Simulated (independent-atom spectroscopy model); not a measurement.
Calculated: angle-resolved photoelectron peak ratio of a uniform film on a substrate, with effective attenuation lengths from TPP-2M inelastic mean free paths (nominal band gaps) corrected for elastic scattering by the single-scattering albedo, Dirac-Hartree-Slater cross sections, magic-angle geometry in the dipole approximation. Angles are from the surface normal. Film CuO (5.89 g/cm³) on GaAs (5.32 g/cm³), photon energy 9251.7 eV, peaks Cu 1s (film) and As 2s (substrate).

Attenuation lengths: 0.575 nm for the film peak in the film, 9.44 nm for the substrate peak in the film and 11.0 nm in the substrate.

Q: The model is R = R∞·[1 − exp(−d/(L_f cos θ))]/exp(−d/(L_s cos θ)), with L_f and L_s the lengths of the film and substrate peaks in the film, and R∞ = 0.9784 the ratio of the two bulk signals. How thick is the film?

```csv
emission angle (°),film/substrate ratio
0,1.01
10,1.01
20,1.03
30,1.06
40,1.11
45,1.14
50,1.18
55,1.22
```

A: d = 1.3 nm. At normal emission 1 − exp(−d/L_f) = 0.896 and exp(−d/L_s) = 0.871, which gives R ≈ 1.01.
